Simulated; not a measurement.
A starting guess for ZrB2:

```
CELL_PARAMETERS angstrom
      3.16500     0.00000     0.00000
     -1.58250     2.74097     0.00000
      0.00000     0.00000     3.52000
ATOMIC_POSITIONS crystal
  Zr 0.00000 0.00000 0.00000
  B  0.33333 0.66667 0.50000
  B  0.66667 0.33333 0.50000
```

Problem. What pressure does plane-wave PAW PBE find here?

Solution. 2.5 GPa.

Problem. Cell and atoms are relaxed under the start's symmetry. What changes?

Solution. The volume grows by 1.0 % and the energy changes by -1 meV/atom; space group P6/mmm. Structure at the end of this first relaxation, on a coarse k-mesh:
```
CELL_PARAMETERS angstrom
      3.17327     0.00000     0.00000
     -1.58664     2.74814     0.00000
      0.00000     0.00000     3.53737
ATOMIC_POSITIONS crystal
  Zr 0.00000 0.00000 0.00000
  B  0.33333 0.66667 0.50000
  B  0.66667 0.33333 0.50000
```

Symmetry was held in the PBE relaxation. The run is not spin-polarised.

Potentials: the later of the program's two PAW sets.
